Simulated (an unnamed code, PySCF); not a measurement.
## What different calculations give for F2Zn (SMILES [F][Zn][F])

```tsv
quantity	value	level	conditions
dipole moment	0.00 D	M06-2X/def2-TZVPD, PySCF	[1]
dipole moment	0.00 D	PBE/def2-TZVPD, PySCF	[2]
dipole moment	0.00 D	PBE/def2-TZVPD, PySCF	[1]
highest occupied level	-12.73 eV	M06-2X/def2-TZVPD, PySCF	[1]
highest occupied level	-8.65 eV	PBE/def2-TZVPD, PySCF	[2]
highest occupied level	-8.65 eV	PBE/def2-TZVPD, PySCF	[1]
mean static polarisability	19.3 bohr³	M06-2X/def2-TZVPD, PySCF	[1]
mean static polarisability	23.6 bohr³	PBE/def2-TZVPD, PySCF	[1]
mean static polarisability	23.4 bohr³	PBE/def2-TZVPD, PySCF	[2]
orbital gap	11.23 eV	M06-2X/def2-TZVPD, PySCF	[1]
orbital gap	5.58 eV	PBE/def2-TZVPD, PySCF	[1]
orbital gap	5.64 eV	PBE/def2-TZVPD, PySCF	[2]
atomisation energy De	814.2 kJ/mol	CCSD(T)/CBS(def2-TZVPP,def2-QZVPP), the unnamed code	[3]
vertical ionisation energy (to the doublet)	14.15 eV	RI-MP2/CBS(def2-TZVPPD,def2-QZVPPD)+[CCSD(T)-MP2]/def2-TZVPPD, the unnamed code	[3]
```

[1] gas phase, geometry B3LYP-D3(BJ)/def2-TZVP. [2] gas phase, geometry PBE0-D3(BJ)/def2-TZVP. [3] geometry B3LYP-D3(BJ)/def2-TZVP (unnamed code). Frozen core, no spin-orbit coupling.

Each value carries the errors of the level beside it; levels differ from row to row.
